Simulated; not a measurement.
# SnO2 with nitrogen replacing O: field gradients at two levels of theory

Cell: a supercell of SnO2 (rutile type, P4_2/mnm) built from a refined structure from the COD, with the ions relaxed around the defect (PBE).

Space group Fmm2 (No. 42); a = 6.3730, b = 13.4011, c = 13.4011 Å.

```csv
site,Wyckoff,site symmetry,x,y,z
Sn1,4a,mm2,0.0000,0.0000,0.0029
Sn2,4a,mm2,0.5000,0.0000,0.9984
Sn3,8c,m..,0.0000,0.7493,0.7497
Sn5,8d,.m.,0.7498,0.0000,0.7489
Sn7,8b,..2,0.7500,0.2500,0.0000
N,4a,mm2,0.0000,0.0000,0.8489
O10,4a,mm2,0.5000,0.0000,0.8464
O11,8c,m..,0.0000,0.7487,0.5973
O13,16e,1,0.7510,0.8470,0.7497
O15,16e,1,0.7491,0.0978,0.0011
O17,4a,mm2,0.0000,0.0000,0.6505
O18,4a,mm2,0.5000,0.0000,0.6533
O19,8c,m..,0.5000,0.7493,0.9024
```

One atom of each set is listed; the run and its k-mesh use a cell of 24 atoms with edges of 7.42, 7.42, 7.42 Å.

First run. Method: Kohn–Sham DFT, PBE, plane waves and PAW, scalar-relativistic, collinear spin, 420 eV cutoff, Γ-centred 4×4×4 k-points, Fermi–Dirac smearing 0.01 eV. Start moments as typed (μB): 1 on each N, none on the rest.

| site | V_zz (10²¹ V/m²) | η | m (μB) |
| --- | --- | --- | --- |
| Sn1 | 9.66 | 0.88 | 0.00 |
| Sn2 | 6.17 | 0.08 | 0.00 |
| Sn3 | 6.00 | 0.51 | 0.00 |
| Sn5 | -7.79 | 0.34 | 0.00 |
| Sn7 | 6.12 | 0.24 | 0.00 |
| N | 7.56 | 0.16 | 0.66 |
| O10 | -9.99 | 0.29 | 0.00 |
| O11 | -10.58 | 0.17 | 0.00 |
| O13 | -10.21 | 0.09 | 0.02 |
| O15 | -10.15 | 0.19 | 0.01 |
| O17 | -9.73 | 0.08 | 0.01 |
| O18 | -10.31 | 0.14 | 0.00 |
| O19 | -10.39 | 0.15 | 0.00 |

Second run. The same atoms and settings, except that the functional is r2SCAN and the cutoff is 500 eV.

Problem. What does the second run give?

Solution. 

```csv
site,V_zz,η,change of V_zz,m (μB)
Sn1,9.61,0.87,-0.05,0.00
Sn2,6.10,0.08,-0.07,0.00
Sn3,5.94,0.48,-0.06,0.00
Sn5,-7.59,0.36,+0.20,0.00
Sn7,6.08,0.22,-0.04,0.00
N,8.31,0.12,+0.75,0.71
O10,-9.71,0.27,+0.28,-0.01
O11,-10.31,0.15,+0.27,0.00
O13,-10.03,0.07,+0.18,0.01
O15,-10.00,0.17,+0.15,0.01
O17,-9.64,0.05,+0.09,0.00
O18,-10.08,0.12,+0.23,0.00
O19,-10.08,0.14,+0.31,0.00
```

The largest change of V_zz is on N, from 7.56 to 8.31. In per cent, |V_zz| changes by -3 to -1 on Sn, +10 on N, -3 to -1 on O (all sites that start above 0.5). Isomer shifts (Sn against SnO₂, from the density at the nucleus and a line fitted to measured compounds for each functional; the lines scatter by about 0.1 mm/s, so smaller changes between functionals mean little): Sn1 0.03 → 0.05 mm/s; Sn2 -0.04 → -0.02 mm/s; Sn3 -0.04 → -0.02 mm/s; Sn5 0.04 → 0.05 mm/s; Sn7 -0.04 → -0.03 mm/s.

The defect repeats with the cell of 24 atoms, so it feels its images: sites between two images don't show the values beside a lone defect, and zeros or small values of η there can come from the images' arrangement. O and Sn carry a gradient in the pure host already, so the values there aren't the defect's effect alone. The relaxation keeps the site symmetry mm2 of the start, so the impurity can move only along its axis; a start off the site could end lower.
For the first run: Without spin–orbit coupling (the program notes it for Sn) the gradients can shift by some per cent, and by up to a factor of two, as the program warns. The cell keeps the host's lattice, where the PBE pressure is 13 GPa.
For the second run: The program didn't check the stability of this electronic state in full, so a lower one may lie near. Without spin–orbit coupling (the program notes it for Sn) the gradients can shift by some per cent, and by up to a factor of two, as the program warns. With these PAW files V_zz is typically within 2 to 3 % of all-electron values, but misses above 10 % occur on Sn. The cell keeps the host's lattice, where the r2SCAN pressure is 5 GPa.

Of two timed runs behind this (inputs of 24 atoms), the shorter took 2.1 min of wall time and the longer 2.6 min, on 4 threads of Arm Neoverse V2. Launch command: `dft run input.yaml --threads 4 --pin off --max-ram 8192MiB --backend cpu --events-out ev --progress --plain --runs-dir out`. The machines were shared with other jobs. The program was a development build.
